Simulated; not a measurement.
## P2S3: Quadrupolar parameters

The cell is a computed structure from the Materials Project (it need not be an observed phase).

Space group P2_1/c (No. 14); a = 4.5512, b = 10.0485, c = 11.5854 Å, β = 112.63°.

| site | Wyckoff | site symmetry | x | y | z |
| --- | --- | --- | --- | --- | --- |
| P1 | 4e | 1 | 0.8800 | 0.3035 | 0.7710 |
| P5 | 4e | 1 | 0.5903 | 0.1860 | 0.9801 |
| S9 | 4e | 1 | 0.3288 | 0.3628 | 0.9026 |
| S13 | 4e | 1 | 0.7727 | 0.1235 | 0.8460 |
| S17 | 4e | 1 | 0.9791 | 0.2150 | 0.6222 |

One atom of each set is listed.

Method: Kohn–Sham DFT, r2SCAN, plane waves and PAW, scalar-relativistic, 500 eV cutoff, Γ-centred 7×3×3 k-points, Fermi–Dirac smearing 0.02 eV.

V_zz is the principal component of the electric field gradient with the largest magnitude, η = (V_xx − V_yy)/V_zz and C_Q = eQV_zz/h.

S-33: I = 3/2, Q = -69.40 mb. Quadrupole moments are those of Pyykkö's year-2017 table.

```
site  atoms                     first shell  V_zz (10²¹ V/m²)     η  C_Q (MHz)
  P1      4              3 S at 2.11–2.14 Å            -11.35  0.06          –
  P5      4              3 S at 2.12–2.14 Å            -11.34  0.02          –
  S9      4  2 P at 2.11–2.14 Å, angle 107°            -18.93  0.75       31.8
 S13      4  2 P at 2.12–2.14 Å, angle 105°            -19.03  0.71       31.9
 S17      4        2 P at 2.14 Å, angle 93°            -18.82  0.59       31.6
```

At S9, S13 and S17 V_zz stands upright on the plane of its two bonds (within 5°) in each case. At P1 and P5 V_zz stands upright on the plane through its three neighbours (within 5°) in each case.

P has no stable isotope with a ground-state quadrupole moment in the table, so no C_Q is given.

Time and hardware: the run behind this (20 atoms in its input) took 2.1 min of wall time on one thread of Intel Xeon Platinum 8375C (Ice Lake). Launch command: `dft run input.yaml --threads 1 --pin off --max-ram 2560MiB --backend cpu --events-out ev --progress --plain --runs-dir out`. The host was shared, so the time is rough. The program was a development build.
